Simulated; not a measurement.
A run. Input:

Input:
```yaml
crystal:
  lattice:
    - [3.5264983323, 0.0, 0.0]
    - [0.0, 4.7413501538, 0.0]
    - [0.0, 0.0, 8.0559052869]
  atoms:
    - { symbol: Cr, position: [0.5, 0.0, 0.8743466497] }
    - { symbol: Cr, position: [0.0, 0.5, 0.1256533503] }
    - { symbol: S, position: [0.5, 0.5, 0.925713383] }
    - { symbol: S, position: [0.0, 0.0, 0.074286617] }
    - { symbol: Br, position: [0.0, 0.0, 0.653372352] }
    - { symbol: Br, position: [0.5, 0.5, 0.346627648] }
kpoints:
  mp_grid: { grid: [8, 6, 4] }
  band_path:
    path:
      - [[0.0, 0.0, 0.0], [0.5, 0.0, 0.0], [0.5, 0.5, 0.0], [0.0, 0.5, 0.0], [0.0, 0.0, 0.0], [0.0, 0.0, 0.5], [0.5, 0.0, 0.5], [0.5, 0.5, 0.5], [0.0, 0.5, 0.5], [0.0, 0.0, 0.5]]  # Γ-X-S-Y-Γ-Z-U-R-T-Z
      - [[0.5, 0.0, 0.0], [0.5, 0.0, 0.5]]  # X-U
      - [[0.0, 0.5, 0.0], [0.0, 0.5, 0.5]]  # Y-T
      - [[0.5, 0.5, 0.0], [0.5, 0.5, 0.5]]  # S-R
      - [VBM, CBM]
    npoints: 9
hamiltonian:
  xc: r2scan
  dispersion: d4
  pseudopotentials: { kind: paw }
magnetization: { spin_polarized: true }
scf:
  n_extra_bands: 16
  convergence: { dr2_threshold: 0.0000000001 }
  occupations: { method: gaussian, width: 0.02 }
checkpoint: { write: static.run }
output:
  forces: true
  stress: true
  eigenvalues: true
  cutoff_correction: 700 eV
  dos:
    e_range: [-15.0, 12.0]
    de: 0.05
    nscf_kmesh: { grid: [12, 9, 5] }
    projected: { site_lists: { cell: [Br, Cr, S] } }
```

Output (shortened):

```
Pseudopotential: Cr, paw, valence charge 14
Pseudopotential: S, paw, valence charge 6
Pseudopotential: Br, paw, valence charge 7
Functional definition: r2SCAN
Crystal: 6 atoms, lattice volume = 134.698 Å³
Basis set: ecut = 500 eV, 3445 PW (Γ), exchange–correlation on 108×144×240 points (64 copies of the dense FFT grid, shifted against one another)
Bands: 43, of which v1, the nominal top of the filled ones, is band 27 counted from 1 (26 counted from 0)
Symmetry: 8 space group operations
Space group: Pmmn (ITA 59), of the structure as read, at distance tolerance 5.1e-5 Å
k-points: 60 of 192
SCF iter   1: F=—  HF=-14170.614725 eV  |F-HF|=—  |Δ(HF+E_count)|=         —  Δρ=4.37e-2 (↑4.37e-2 ↓2.77e-2)  dr2=2.81e1  dr2_τ=7.09e-2  dr2_m=5.56e-1  M=6.000 μB ∫|m|=6.701 μB  β_m=1.00  ethr=3.10e-3  ⟨swp⟩=8.8  Hψ=26526  notcnv=0  defer=48
Mixer restart at iter 1: flushing history
preconditioner: auto → Kerker (q_TF=auto, 2.343 Å⁻¹)
spin=Collinear: Kerker preconditioning applied to the charge; magnetization (m = ρ↑ − ρ↓) channel mixes plain (no charge-response kernel on spin).
SCF iter   2: F=—  HF=-14170.561838 eV  |F-HF|=—  |Δ(HF+E_count)|=   5.29e-2  Δρ=2.04e-2 (↑2.04e-2 ↓1.96e-2)  dr2=1.49e1  dr2_τ=6.29e-3  dr2_m=1.65e-2  M=6.000 μB ∫|m|=6.764 μB  β_m=1.00  ethr=3.10e-3  ⟨swp⟩=2.5  Hψ=10202  notcnv=0  defer=1059  κ⁻¹=1.0e0(r=1)
SCF iter   3: F=—  HF=-14170.397707 eV  |F-HF|=—  |Δ(HF+E_count)|=   1.64e-1  Δρ=1.36e-2 (↑1.29e-2 ↓1.36e-2)  dr2=4.49e0  dr2_τ=7.06e-3  dr2_m=1.13e-2  M=6.000 μB ∫|m|=6.748 μB  β_m=1.00  ethr=3.10e-3  ⟨swp⟩=2.4  Hψ=7988  notcnv=0  defer=1059  κ⁻¹=6.0e-2(r=2)
SCF iter   4: F=—  HF=-14170.060091 eV  |F-HF|=—  |Δ(HF+E_count)|=   3.38e-1  Δρ=1.15e-2 (↑8.07e-3 ↓1.15e-2)  dr2=1.51e0  dr2_τ=3.58e-3  dr2_m=1.79e-2  M=6.000 μB ∫|m|=6.739 μB  β_m=1.00  ethr=3.10e-3  ⟨swp⟩=2.5  Hψ=8599  notcnv=0  defer=1054  κ⁻¹=1.3e-2(r=3)
SCF iter   5: F=—  HF=-14169.596129 eV  |F-HF|=—  |Δ(HF+E_count)|=   4.64e-1  Δρ=7.84e-3 (↑7.54e-3 ↓7.84e-3)  dr2=4.61e-1  dr2_τ=2.50e-3  dr2_m=5.32e-3  M=6.000 μB ∫|m|=6.739 μB  β_m=1.00  ethr=2.80e-3  ⟨swp⟩=2.2  Hψ=7543  notcnv=0  defer=1080  κ⁻¹=3.4e-3(r=4)…
SCF iter   6: F=—  HF=-14169.768324 eV  |F-HF|=—  |Δ(HF+E_count)|=   1.72e-1  Δρ=4.79e-3 (↑4.79e-3 ↓4.59e-3)  dr2=1.64e-1  dr2_τ=1.06e-3  dr2_m=2.28e-4  M=6.000 μB ∫|m|=6.736 μB  β_m=1.00  ethr=8.53e-4  ⟨swp⟩=2.5  Hψ=7498  notcnv=0  defer=1080  κ⁻¹=2.0e-3(r=5)…
SCF iter   7: F=—  HF=-14169.962733 eV  |F-HF|=—  |Δ(HF+E_count)|=         —  Δρ=3.15e-3 (↑3.15e-3 ↓2.58e-3)  dr2=9.00e-2  dr2_τ=4.54e-4  dr2_m=5.56e-4  M=6.000 μB ∫|m|=6.746 μB  β_m=1.00  ethr=3.03e-4  ⟨swp⟩=2.7  Hψ=8544  notcnv=0  defer=1080
Mixer restart at iter 7: flushing history
SCF iter   8: F=—  HF=-14169.982251 eV  |F-HF|=—  |Δ(HF+E_count)|=   1.95e-2  Δρ=2.60e-3 (↑2.60e-3 ↓2.28e-3)  dr2=7.38e-2  dr2_τ=2.32e-4  dr2_m=7.59e-5  M=6.000 μB ∫|m|=6.760 μB  β_m=1.00  ethr=1.67e-4  ⟨swp⟩=1.0  Hψ=5168  notcnv=0  defer=1080  κ⁻¹=1.0e0(r=1)
SCF iter  25: F=-14170.001711 eV  HF=-14170.001711 eV  |F-HF|=1.82e-12  |Δ(HF+E_count)|=  7.28e-11  Δρ=7.87e-8 (↑5.95e-8 ↓7.87e-8)  dr2=2.14e-11  dr2_τ=6.68e-13  dr2_m=2.07e-12  M=6.000 μB ∫|m|=6.770 μB  ethr=1.00e-12  ⟨swp⟩=11.9  Hψ=30148  notcnv=0
SCF 1 converged in 25 iterations: F = -14170.001711 eV  dr2 = 2.14e-11
Stability not checked (another_mixer)
NSCF: frozen V_eff on 64 k-points
NSCF: frozen V_eff on 64 k-points
NSCF: frozen V_eff on 64 k-points
NSCF: frozen V_eff on 36 k-points
NSCF: frozen V_eff on 14 k-points
NSCF: frozen V_eff on 10 k-points
NSCF: frozen V_eff on 18 k-points
NSCF: frozen V_eff on 10 k-points
NSCF: frozen V_eff on 11 k-points
NSCF: frozen V_eff on 11 k-points
NSCF: frozen V_eff on 3 k-points
NSCF: frozen V_eff on 122 k-points
NSCF: frozen V_eff on 105 k-points
SCF converged after 25 iterations
Magnetization: 6.0000 μB (30.0000 up, 24.0000 down)
Absolute magnetization: 6.7673 μB (∫|ρ↑−ρ↓|, with the PAW one-centre terms)
Spin contamination: 0.1292 ħ² per cell (⟨S²⟩ above its minimum at these occupations)
Per-site moments (μB) at R_I (Å): [(2.7806999772862357, 0.9851233994616578), (2.7806999772862366, 0.9851233994616581), (-0.11028262401605328, 0.9851233994616581), (-0.11028262401605379, 0.9851233994616578), (-0.0018726838290204256, 1.0335553253277239), …
Free energy (F): -14170.001711 eV
Harris-Foulkes:  -14170.001711 eV  (|F-HF|=1.82e-12)
Internal energy: -14170.001711 eV  (E = F + TS)
E sigma→0 (E₀):  -14170.001711 eV
Estimated correction to a cutoff of 700 eV: -0.009914 eV
Fermi energy:    6.124732 eV
--- Per-component energies (eV) ---
  E_band       = -709.595708
  E_kinetic    = 1164.674976
  E_local      = -6389.606116  (includes V_loc(G=0)·N_el)
  E_nonlocal   = 361.431353
  E_hartree    = 2727.325624
  E_xc         = -958.397221
  E_vxc        = -814.461882  (∫ρ·V_xc dr)
  E_paw        = -8169.918267  (= ΣΔE_a)
  E_vpaw       = -531.217611  (= ΣTr[D̂ρ^β])
  E_aug_tail   = 0.000441  (compensation charges beyond the density's cutoff)
  E_vtau       = 44.931638  (kinetic-family band-sum trace: ∫τ·v_τ [+ j·A + Jᵃ·Aᵃ] dr)
  E_ewald      = -2903.658041
  E_disp       = -0.773884  (pairwise vdW)
  E_core_change = -1.080576  (= ΣΔE_core)
  E_smearing   =  0.000000  (= −TS)
  E_closure    = 0.000000  (closes the sum)
  Σ components = -14170.001711   (vs F -14170.001711, Δ=0.00e0)
  [band-id]    e_kinetic+e_local+e_nonlocal+2·e_hartree+e_vxc+e_vpaw+e_augmentation_tail+e_vtau = -709.595953   (vs E_band -709.595708, Δ=-2.45e-4)
--- Forces (eV/Å), atoms counted from 1 ---
  atom   1  Cr     0.00000000     0.00000000    -0.00076626
  atom   2  Cr     0.00000000     0.00000000     0.00076626
  atom   3  S      0.00000000     0.00000000     0.00043409
  atom   4  S      0.00000000     0.00000000    -0.00043409
  atom   5  Br     0.00000000     0.00000000    -0.00036496
  atom   6  Br     0.00000000     0.00000000     0.00036496
  max |Σ_I F_I| component: 0.00e0 eV/Å
--- Stress (GPa, compression-positive) ---
        0.000956       0.000000       0.000000
        0.000000       0.001964       0.000000
        0.000000       0.000000      -0.002320
  P = ⅓ Tr σ = 0.0002 GPa (0.002 kbar)
--- Band table (eV; the first three rows and the last of 120) ---
  k-point 0 ↑: bands = ["-70.0398", "-70.0385", "-40.2522", "-40.2412", "-40.2205", "-40.2123", "-40.2020", "-40.1968", "-9.7163", "-9.2925", "-8.2678", "-6.5858", "0.2559", "0.7346", "1.3191", "2.1348", "2.6570", "2.7928", "2.9380", "3.0655", "3.6207", …
  k-point 1 ↑: bands = ["-70.0398", "-70.0385", "-40.2522", "-40.2412", "-40.2205", "-40.2123", "-40.2020", "-40.1968", "-9.6661", "-9.3689", "-8.2394", "-6.5856", "0.2579", "0.6042", "1.5245", "2.1414", "2.5861", "2.7481", "3.0263", "3.1311", "3.6769", …
  k-point 2 ↑: bands = ["-70.0398", "-70.0385", "-40.2522", "-40.2412", "-40.2205", "-40.2123", "-40.2020", "-40.1968", "-9.5533", "-9.5058", "-8.2128", "-6.5853", "0.2599", "0.5164", "1.6851", "2.1486", "2.5356", "2.7078", "3.0952", "3.3403", "3.5662", …
  k-point 59 ↓: bands = ["-66.2243", "-66.2243", "-36.4114", "-36.4114", "-36.3614", "-36.3614", "-36.3430", "-36.3430", "-9.0066", "-9.0066", "-7.1008", "-7.1008", "0.0443", "0.0443", "1.5899", "1.5899", "2.4760", "2.4760", "2.8965", "2.8965", "3.0888", …
```

Cost: very roughly 8 core-minutes on shared cores.

The workflow started from a Materials Project entry (that database holds measured and hypothetical structures alike); the Crystallography Open Database copy checked does not list it. Whether it is the stable phase at ambient conditions was not checked. Symmetry was held in the r²SCAN+D4 relaxation; its stability against distortions is not shown here. The run started spin-polarised, from site moments not listed in the input above. The final state is ferromagnetic, chosen from 5 collinear starts compared on coarse meshes (ties went to the first, and starts can fall back to one state), not a proven ground state. Other orbital occupations within this spin state were not tried. No Hubbard U is applied. Point labels and valley counts follow the cell and symmetry of the run. Spin–orbit coupling is left out wherever it is not named.

Potentials: the later of the program's two PAW sets.

The program is a plane-wave DFT code.
